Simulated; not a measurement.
TiPbO$_{3}$:
Space group Pm-3m (No. 221); a = b = c = 3.966 Å, α = β = γ = 90.00°

```tsv
atom	site	symmetry	x	y	z
Pb	1a	m-3m	0.0000	0.0000	0.0000
Ti	1b	m-3m	0.5000	0.5000	0.5000
O	3c	4/mm.m	0.0000	0.5000	0.5000
```

Relaxed with PBE.

Q: Decompose the optical modes at the zone centre into irreducible representations, and say which are infrared and Raman allowed.

A: Point group m-3m: Γ_opt = 3T1u + T2u. Infrared: T1u. Raman: none.

Q: Assign frequencies (DFPT, plane-wave PAW PBE; without the LO–TO term).

A: T1u 191i, T1u 83, T2u 230, T1u 460 cm⁻¹.

This is a known high-temperature phase of the composition, computed here at zero pressure and temperature. The cell was relaxed with PBE under the symmetry of its start. At this level the phase is dynamically unstable (imaginary phonons). The run is not spin-polarised. Spin–orbit coupling is left out wherever it is not named.

Potentials: the later of the program's two PAW sets.
